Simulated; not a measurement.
Co3W:
```cif
data_Co3W
_chemical_formula_sum 'Co3 W1'
_space_group_name_H-M_alt 'P 1'
_space_group_IT_number 1
_cell_length_a 3.56466
_cell_length_b 3.56466
_cell_length_c 3.56466
_cell_angle_alpha 90.000
_cell_angle_beta 90.000
_cell_angle_gamma 90.000
loop_
_space_group_symop_operation_xyz
  'x, y, z'
loop_
_atom_site_label
_atom_site_type_symbol
_atom_site_fract_x
_atom_site_fract_y
_atom_site_fract_z
_atom_site_occupancy
Co1 Co 0.50000 0.50000 0.00000 1
Co2 Co 0.00000 0.50000 0.50000 1
Co3 Co 0.50000 0.00000 0.50000 1
W1 W 0.00000 0.00000 0.00000 1
```
The run is spin-polarised; directions of the spins, atom by atom: ↓ ↓ ↓ ↑.

Relaxed with r²SCAN.

Which orbitals make up the states near the Fermi level in plane-wave PAW r²SCAN?

Within 0.5 eV of the Fermi level: Co 3d 70 %, W 5d 24 %. Projections are on Löwdin-orthogonalised atomic valence shells; empty p or d shells of many metals are not among them.

Tabulate the density of states.

States/eV per cell of 4 atoms, in 0.25 eV bins, energy from the Fermi level.

```
E (eV)  total  Co 3d  W 5d  Co 4s
------  -----  -----  ----  -----
-7.85    0.47   0.02  0.03   0.26
-7.60    0.56   0.03  0.04   0.29
-7.35    0.62   0.04  0.06   0.30
-7.10    0.61   0.05  0.06   0.29
-6.85    0.61   0.06  0.07   0.28
-6.60    0.63   0.08  0.09   0.27
-6.35    1.02   0.23  0.23   0.38
-6.10    2.45   0.72  0.78   0.78
-5.85    3.26   1.03  1.11   0.93
-5.60    3.41   1.17  1.23   0.75
-5.35    3.35   1.26  1.31   0.53
-5.10    2.58   1.31  0.91   0.22
-4.85    2.91   1.67  0.90   0.21
-4.60    3.86   2.51  0.94   0.24
-4.35    5.33   3.55  1.25   0.27
-4.10    6.26   3.95  1.79   0.23
-3.85    4.52   3.08  1.18   0.07
-3.60    4.05   2.91  0.91   0.07
-3.35    4.34   3.14  0.90   0.11
-3.10    4.44   3.45  0.62   0.16
-2.85    5.67   4.52  0.67   0.20
-2.60    7.40   6.13  0.68   0.22
-2.35    8.29   6.98  0.75   0.21
-2.10    8.87   7.58  0.66   0.27
-1.85    7.65   6.58  0.52   0.23
-1.60    8.04   7.09  0.47   0.17
-1.35    7.88   7.02  0.42   0.14
-1.10    7.46   6.74  0.34   0.11
-0.85    6.25   5.71  0.24   0.08
-0.60    4.60   4.27  0.14   0.05
-0.35    1.45   1.28  0.07   0.03
-0.10    0.99   0.77  0.14   0.03
0.15     1.85   1.32  0.42   0.04
0.40     5.69   3.40  1.92   0.16
0.65     4.55   2.57  1.60   0.20
0.90     7.63   4.50  2.71   0.26
1.15     6.27   3.45  2.22   0.42
1.40     3.39   1.68  1.45   0.13
1.65     4.28   2.22  1.60   0.29
1.90     1.75   0.64  0.81   0.18
2.15     2.00   0.63  0.96   0.24
2.40     1.79   0.49  0.90   0.21
2.65     1.69   0.43  0.84   0.20
2.90     1.29   0.32  0.61   0.18
3.15     0.99   0.21  0.40   0.18
3.40     0.68   0.13  0.24   0.13
3.65     0.55   0.10  0.18   0.09
3.90     0.53   0.09  0.15   0.07
4.15     0.69   0.12  0.18   0.06
4.40     0.97   0.16  0.23   0.10
4.65     1.44   0.23  0.32   0.20
```

Space group Pm-3m (Cu3Au type). The first step of the workflow began from a Materials Project structure, measured or hypothetical; the Crystallography Open Database copy checked does not list it. COD files the formula under space group No. 194. Its standing as an ambient phase is unchecked. Symmetry was held in the r²SCAN relaxation, as lowered by the spin order; its stability against distortions is not shown here. Spin order of the final state: ferrimagnetic, the only order run, not a proven ground state. Other orbital occupations within this spin state were not tried. Spin–orbit coupling is left out wherever it is not named.

Potentials: the later of the program's two PAW sets.
